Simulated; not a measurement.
Input file for the program:

Input:
```yaml
crystal:
  lattice:
    - [-2.1479552468, 2.1479552468, 5.0799372905]
    - [2.1479552468, -2.1479552468, 5.0799372905]
    - [2.1479552468, 2.1479552468, -5.0799372905]
  atoms:
    - { symbol: Ca, position: [0.0, 0.0, 0.0] }
    - { symbol: Ge, position: [0.3763728996, 0.3763728996, 0.0] }
    - { symbol: Ge, position: [0.6236271004, 0.6236271004, 0.0] }
    - { symbol: Pd, position: [0.75, 0.25, 0.5] }
    - { symbol: Pd, position: [0.25, 0.75, 0.5] }
kpoints:
  mp_grid: { grid: [13, 13, 13] }
  band_path:
    path:
      - [[0.0, 0.0, 0.0], [0.0, 0.0, 0.5], [0.25, 0.25, 0.25], [0.0, 0.5, 0.0], [0.0, 0.0, 0.0], [0.5, 0.5, -0.5], [0.2946965254, 0.7053034746, -0.2946965254]]  # Γ-X-P-N-Γ-M-S
      - [[-0.2946965254, 0.2946965254, 0.2946965254], [0.0, 0.0, 0.0]]  # S_0-Γ
      - [[0.0, 0.0, 0.5], [-0.0893930508, 0.0893930508, 0.5]]  # X-R
      - [[0.5, 0.5, -0.0893930508], [0.5, 0.5, -0.5]]  # G-M
    npoints: 12
hamiltonian:
  xc: r2scan
  pseudopotentials: { kind: paw }
scf:
  n_extra_bands: 10
  convergence: { dr2_threshold: 0.0000000001 }
  occupations: { method: gaussian, width: 0.05 }
checkpoint: { write: metal.run }
output:
  forces: true
  stress: true
  eigenvalues: true
  cutoff_correction: 700 eV
  dos:
    e_range: [-15.0, 12.0]
    de: 0.05
    nscf_kmesh: { grid: [20, 20, 20] }
    projected: { site_lists: { cell: [Ca, Ge, Pd] } }
```

Output (shortened):

```
Pseudopotential: Ca, paw, valence charge 10
Pseudopotential: Ge, paw, valence charge 14
Pseudopotential: Pd, paw, valence charge 18
Functional definition: r2SCAN
Crystal: 5 atoms, lattice volume = 93.749 Å³
Basis set: ecut = 500 eV, 2371 PW (Γ), exchange–correlation on 180×180×180 points (64 copies of the dense FFT grid, shifted against one another)
Bands: 47, of which v1, the nominal top of the filled ones, is band 37 counted from 1 (36 counted from 0)
Symmetry: 16 space group operations
Space group: I4/mmm (ITA 139), of the structure as read, at distance tolerance 4.5e-5 Å
k-points: 196 of 2197
SCF iter   1: F=—  HF=-24402.588803 eV  |F-HF|=—  |Δ(HF+E_count)|=         —  Δρ=1.09e-2  dr2=1.28e-1  dr2_τ=2.43e-2  ethr=1.77e-3  ⟨swp⟩=6.6  Hψ=37583  notcnv=0  defer=100
preconditioner: auto → Kerker (q_TF=auto, 2.623 Å⁻¹)
SCF iter   2: F=—  HF=-24402.649498 eV  |F-HF|=—  |Δ(HF+E_count)|=   6.07e-2  Δρ=5.21e-3  dr2=2.46e-2  dr2_τ=1.69e-3  ethr=1.73e-4  ⟨swp⟩=3.0  Hψ=17307  notcnv=0  defer=468
SCF iter   3: F=—  HF=-24402.646577 eV  |F-HF|=—  |Δ(HF+E_count)|=   2.92e-3  Δρ=2.34e-3  dr2=1.08e-2  dr2_τ=1.85e-4  ethr=3.32e-5  ⟨swp⟩=2.0  Hψ=10135  notcnv=0  defer=468
SCF iter   4: F=—  HF=-24402.644452 eV  |F-HF|=—  |Δ(HF+E_count)|=   2.13e-3  Δρ=8.24e-4  dr2=1.17e-3  dr2_τ=5.50e-5  ethr=1.46e-5  ⟨swp⟩=2.1  Hψ=11880  notcnv=0  defer=468
SCF iter   5: F=—  HF=-24402.644374 eV  |F-HF|=—  |Δ(HF+E_count)|=   7.78e-5  Δρ=4.34e-4  dr2=2.26e-4  dr2_τ=1.51e-5  ethr=1.58e-6  ⟨swp⟩=2.0  Hψ=14232  notcnv=0  defer=468
SCF iter   6: F=—  HF=-24402.644270 eV  |F-HF|=—  |Δ(HF+E_count)|=   1.04e-4  Δρ=1.14e-4  dr2=1.36e-5  dr2_τ=5.65e-7  ethr=3.05e-7  ⟨swp⟩=2.0  Hψ=14201  notcnv=0  defer=468
SCF iter   7: F=—  HF=-24402.644281 eV  |F-HF|=—  |Δ(HF+E_count)|=   1.16e-5  Δρ=4.14e-5  dr2=1.71e-6  dr2_τ=4.48e-8  ethr=1.84e-8  ⟨swp⟩=2.0  Hψ=14438  notcnv=0  defer=468
SCF iter   8: F=—  HF=-24402.644276 eV  |F-HF|=—  |Δ(HF+E_count)|=   4.97e-6  Δρ=1.24e-5  dr2=1.78e-7  dr2_τ=6.27e-9  ethr=2.32e-9  ⟨swp⟩=2.0  Hψ=12319  notcnv=0  defer=468
SCF iter  11: F=-24402.644276 eV  HF=-24402.644276 eV  |F-HF|=3.64e-12  |Δ(HF+E_count)|=  3.93e-10  Δρ=1.28e-7  dr2=1.54e-11  dr2_τ=5.56e-13  ethr=1.00e-12  ⟨swp⟩=9.4  Hψ=38013  notcnv=0
SCF 1 converged in 11 iterations: F = -24402.644276 eV  dr2 = 1.54e-11
NSCF: frozen V_eff on 112 k-points
NSCF: frozen V_eff on 641 k-points
SCF converged after 11 iterations
Free energy (F): -24402.644276 eV
Harris-Foulkes:  -24402.644276 eV  (|F-HF|=3.64e-12)
Internal energy: -24402.641087 eV  (E = F + TS)
E sigma→0 (E₀):  -24402.642682 eV
Entropy (-TS):   -0.003189 eV (-0.638 meV/atom)
Estimated correction to a cutoff of 700 eV: -0.014595 eV
Fermi energy:    13.123797 eV
--- Per-component energies (eV) ---
  E_band       = -854.452027
  E_kinetic    = 1532.666806
  E_local      = -10314.730024  (includes V_loc(G=0)·N_el)
  E_nonlocal   = 1336.588980
  E_hartree    = 4371.710166
  E_xc         = -597.627559
  E_vxc        = -799.505976  (∫ρ·V_xc dr)
  E_paw        = -12476.058246  (= ΣΔE_a)
  E_vpaw       = -1407.693963  (= ΣTr[D̂ρ^β])
  E_aug_tail   = 0.000240  (compensation charges beyond the density's cutoff)
  E_vtau       = 54.801763  (kinetic-family band-sum trace: ∫τ·v_τ [+ j·A + Jᵃ·Aᵃ] dr)
  E_ewald      = -8251.895080
  E_core_change = -3.296370  (= ΣΔE_core)
  E_smearing   = -0.003189  (= −TS)
  E_closure    = 0.000000  (closes the sum)
  Σ components = -24402.644276   (vs F -24402.644276, Δ=0.00e0)
  [band-id]    e_kinetic+e_local+e_nonlocal+2·e_hartree+e_vxc+e_vpaw+e_augmentation_tail+e_vtau = -854.451841   (vs E_band -854.452027, Δ=1.86e-4)
--- Forces (eV/Å), atoms counted from 1 ---
  atom   1  Ca     0.00000000     0.00000000     0.00000000
  atom   2  Ge     0.00000000     0.00000000     0.00012041
  atom   3  Ge     0.00000000     0.00000000    -0.00012041
  atom   4  Pd     0.00000000     0.00000000     0.00000000
  atom   5  Pd     0.00000000     0.00000000     0.00000000
  max |Σ_I F_I| component: 2.78e-17 eV/Å
--- Stress (GPa, compression-positive) ---
        0.005889       0.000000       0.000000
        0.000000       0.005889       0.000000
        0.000000       0.000000       0.001490
  P = ⅓ Tr σ = 0.0044 GPa (0.044 kbar)
--- Band table (eV; the first three rows and the last of 196) ---
  k-point 0: bands = ["-74.1587", "-74.1485", "-39.1070", "-39.1070", "-39.0510", "-39.0355", "-39.0333", "-39.0333", "-29.7220", "-12.0880", "-12.0141", "-12.0141", "-11.9538", "-11.9471", "-11.9413", "-11.9351", "-11.9351", "-11.9257", "-11.8873", …
  k-point 1: bands = ["-74.1584", "-74.1488", "-39.1075", "-39.1024", "-39.0505", "-39.0380", "-39.0359", "-39.0329", "-29.7219", "-12.0881", "-12.0144", "-12.0143", "-11.9537", "-11.9469", "-11.9414", "-11.9355", "-11.9352", "-11.9259", "-11.8871", …
  k-point 2: bands = ["-74.1576", "-74.1496", "-39.1089", "-39.0896", "-39.0512", "-39.0492", "-39.0371", "-39.0318", "-29.7214", "-12.0880", "-12.0152", "-12.0150", "-11.9535", "-11.9462", "-11.9417", "-11.9363", "-11.9354", "-11.9264", "-11.8866", …
  k-point 195: bands = ["-74.1586", "-74.1486", "-39.1060", "-39.1059", "-39.0508", "-39.0356", "-39.0344", "-39.0343", "-29.7217", "-12.0888", "-12.0159", "-12.0157", "-11.9575", "-11.9433", "-11.9362", "-11.9337", "-11.9335", "-11.9309", "-11.8858", …
```

Cost: roughly 4 core-minutes on shared cores.

The workflow started from a Materials Project entry (that database holds measured and hypothetical structures alike); the Crystallography Open Database copy checked does not list it. Whether it is the stable phase at ambient conditions was not checked. The cell was relaxed with r²SCAN under the symmetry of its start; whether a distortion lowers the energy is not shown. The run is not spin-polarised. Spin–orbit coupling is left out wherever it is not named.

Potentials: the later of the program's two PAW sets.

The program is a plane-wave DFT code.
